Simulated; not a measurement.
Input:

CeMg:
```xyz
2
Lattice="3.7729 0.0000 0.0000 0.0000 3.7729 0.0000 0.0000 0.0000 3.7729" Properties=species:S:1:pos:R:3 pbc="T T T"
Mg     0.0000     0.0000     0.0000
Ce     1.8864     1.8864     1.8864
```
The run is spin-polarised, in the one order tried: ferromagnetic.

This is the PBEsol-relaxed structure.

Question: All from PBEsol in a plane-wave PAW code, unless another level is named. Estimate the Bader charges.

Answer: Mg -0.16, Ce +0.16 e.

Space group Pm-3m (CsCl type). The workflow started from an entry of the Crystallography Open Database (COD). Its standing as an ambient phase is unchecked. The PBEsol relaxation kept the symmetry of its start; its stability against distortions is not shown here. The final state is ferromagnetic, the only order run, not a proven ground state. The cell computed holds one magnetic atom, so no antiferromagnetic order was within reach. Caveat: open 4f shells can settle in a state that is not the lowest. The program gave a warning on the electronic state, which may not be the lowest. No Hubbard U is applied. Spin–orbit coupling is left out wherever it is not named.

Potentials: the later of the program's two PAW sets.
